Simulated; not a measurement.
hypothetical Pd (diamond)

```xyz
4
Lattice="0.0000 5.6853 5.6853 2.8426 2.8426 5.6853 2.8426 2.8426 0.0000" Properties=species:S:1:pos:R:3 pbc="T T T"
Pd     4.2639     4.2639     4.2639
Pd     4.2639     7.1066     7.1066
Pd     2.8426     8.5279     8.5279
Pd     2.8426     5.6853     5.6853
```

The atoms move by Q₁u₁ + Q₂u₂, where u₁ and u₂ are phonon patterns at X = (0.5, 0.5, 0.0) with harmonic wavenumbers 65i cm⁻¹ and 65i cm⁻¹; the cell is fixed. The undisplaced cell, held in its symmetry, isn't the lowest point of the map. (q is in reciprocal vectors of the primitive cell; the cell shown is doubled to hold the pattern.)

| atom | u₁ | u₂ |
|---|---|---|
| Pd1 | (0.069, 0.998, 0.000) | (0.998, -0.069, 0.000) |
| Pd2 | (-0.069, -0.998, 0.000) | (-0.998, 0.069, 0.000) |
| Pd3 | (0.998, 0.069, 0.000) | (-0.069, 0.998, 0.000) |
| Pd4 | (-0.998, -0.069, 0.000) | (0.069, -0.998, 0.000) |

The numbers are results of PBEsol (plane waves to 420 eV, PAW, scalar-relativistic), not measurements. k mesh 11×11×11 (Γ-centred), Fermi-Dirac smearing 0.05 eV. The energy includes the smearing's −TS. With partly filled bands, energies and forces of such displacements shift with the k mesh and the smearing. Pd is run without spin polarisation. Pd was placed on the diamond prototype; in this space group it isn't among the measured cells at hand, so it is a hypothetical phase, unless it forms under other conditions; the measured ambient cells at hand have space group No. 225. Pd was relaxed with its symmetry unable to fall. The last digit holds for this mesh only.

Changes of ΔE (meV/cell) from the point Q₁ = 0.000 Å, Q₂ = 0.000 Å when one coordinate moves alone (two changes are said to add if the coupling is within 5 % of the smaller one, nearly so within 20 %):

| point | change |
|---|---|
| Q₁ = 0.000 Å, Q₂ = -0.594 Å | -792.1 |
| Q₁ = 0.000 Å, Q₂ = -0.396 Å | -452.4 |
| Q₁ = 0.000 Å, Q₂ = -0.198 Å | -126.3 |
| Q₁ = -0.594 Å, Q₂ = 0.000 Å | -792.1 |
| Q₁ = -0.396 Å, Q₂ = 0.000 Å | -452.4 |
| Q₁ = -0.198 Å, Q₂ = 0.000 Å | -126.3 |
| Q₁ = 0.198 Å, Q₂ = 0.000 Å | -126.3 |
| Q₁ = 0.396 Å, Q₂ = 0.000 Å | -452.4 |
| Q₁ = 0.594 Å, Q₂ = 0.000 Å | -792.1 |
| Q₁ = 0.000 Å, Q₂ = 0.198 Å | -126.3 |
| Q₁ = 0.000 Å, Q₂ = 0.396 Å | -452.4 |
| Q₁ = 0.000 Å, Q₂ = 0.594 Å | -792.1 |

Question: Do the two effects add at Q₁ = 0.198 Å, Q₂ = 0.396 Å? Give the computed change.

Answer: The sum of the single changes is -126.3 + (-452.4) = -578.7; the calculation gives -471.4, so the coupling contributes 107.3 (over 20 % of the smaller single change, not additive).

Question: Do the two effects add at Q₁ = -0.198 Å, Q₂ = 0.198 Å? Give the computed change.

Answer: The sum of the single changes is -126.3 + (-126.3) = -252.6; the calculation gives -223.0, so the coupling contributes 29.6 (over 20 % of the smaller single change, not additive).

Question: What is the change at Q₁ = -0.198 Å, Q₂ = 0.594 Å, where both move, and how far is it from the sum?

Answer: The sum of the single changes is -126.3 + (-792.1) = -918.4; the calculation gives -655.8, so the coupling contributes 262.6 (over 20 % of the smaller single change, not additive).

(A displaced cell: forces are minus the slopes of the energy, force constants its curvatures, and phonons follow from these.)
